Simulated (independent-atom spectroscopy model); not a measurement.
Simulated: angle-resolved photoelectron peak ratio of a uniform film on a substrate, with effective attenuation lengths from TPP-2M inelastic mean free paths (nominal band gaps) corrected for elastic scattering by the single-scattering albedo, Dirac-Hartree-Slater cross sections, magic-angle geometry in the dipole approximation. Angles are from the surface normal. Film BaTiO₃ (6.02 g/cm³) on InP (4.81 g/cm³), photon energy 5414.7 eV, peaks Ti 1s (film) and In 2p3/2 (substrate).

Attenuation lengths: 0.826 nm for the film peak in the film, 2.44 nm for the substrate peak in the film and 2.98 nm in the substrate.

Task: The model is R = R∞·[1 − exp(−d/(L_f cos θ))]/exp(−d/(L_s cos θ)), with L_f and L_s the lengths of the film and substrate peaks in the film, and R∞ = 0.1670 the ratio of the two bulk signals. How thick is the film?

```
emission angle (°)  film/substrate ratio
                 0                  22.7
                10                  24.5
                20                  31.1
                30                  48.6
                40                   102
                45                   174
```

Result: d = 12 nm. At normal emission 1 − exp(−d/L_f) = 1.00 and exp(−d/L_s) = 0.00735, which gives R ≈ 22.7.
